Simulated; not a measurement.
LiCa₂CuN₂ (space group P4_2/mnm)

```xyz
12
Lattice="5.1707 0.0000 0.0000 0.0000 5.1707 0.0000 0.0000 0.0000 6.4442" Properties=species:S:1:pos:R:3 pbc="T T T"
Li     2.5853     2.5853     3.2221
Li     0.0000     0.0000     0.0000
Ca     0.0000     2.5853     1.6110
Ca     0.0000     2.5853     4.8331
Ca     2.5853     0.0000     1.6110
Ca     2.5853     0.0000     4.8331
Cu     2.5853     2.5853     0.0000
Cu     0.0000     0.0000     3.2221
N      1.2827     3.8880     3.2221
N      3.8880     1.2827     3.2221
N      3.8681     3.8681     0.0000
N      1.3026     1.3026     0.0000
```

A phonon eigenvector at Γ is frozen into this cell: atom i moves by Q times the vector below, so Q is the largest atomic displacement, in Å. The cell is held. It is one choice among 2 degenerate patterns.

```
atom       x       y      z
----  ------  ------  -----
Li1    0.748   0.663  0.000
Li2    0.748  -0.663  0.000
Ca3    0.048   0.109  0.000
Ca4    0.048   0.109  0.000
Ca5    0.048  -0.109  0.000
Ca6    0.048  -0.109  0.000
Cu7    0.022  -0.070  0.000
Cu8    0.022   0.070  0.000
N9    -0.374  -0.415  0.000
N10   -0.374  -0.415  0.000
N11   -0.374   0.415  0.000
N12   -0.374   0.415  0.000
```

The numbers are results of LDA (plane waves to 420 eV, PAW, scalar-relativistic), not measurements. k mesh 5×5×4 (Γ-centred), Fermi-Dirac smearing 0.05 eV. LiCa2CuN2 is run without spin polarisation. LiCa2CuN2 was relaxed with its symmetry unable to fall. This structure of LiCa2CuN2 comes from the Materials Project and wasn't matched to a measured cell, so whether it has been observed is unchecked.

At one point of the scan the forces (eV/Å) are:

| atom | Fx | Fy | Fz |
|---|---|---|---|
| Li1 | 0.257 | 0.230 | 0.000 |
| Li2 | 0.257 | -0.230 | 0.000 |
| Ca3 | 0.098 | 0.218 | -0.007 |
| Ca4 | 0.098 | 0.218 | 0.007 |
| Ca5 | 0.098 | -0.218 | 0.007 |
| Ca6 | 0.098 | -0.218 | -0.007 |
| Cu7 | 0.069 | -0.218 | 0.000 |
| Cu8 | 0.069 | 0.218 | 0.000 |
| N9 | -0.249 | -0.287 | 0.000 |
| N10 | -0.273 | -0.293 | 0.000 |
| N11 | -0.249 | 0.287 | 0.000 |
| N12 | -0.273 | 0.293 | 0.000 |

Problem. Which point is it?
A. Q = -0.047 Å
B. Q = -0.233 Å
C. Q = -0.187 Å
D. Q = -0.093 Å

Solution. D, Q = -0.093 Å

(A displaced cell: forces are minus the slopes of the energy, force constants its curvatures, and phonons follow from these.)
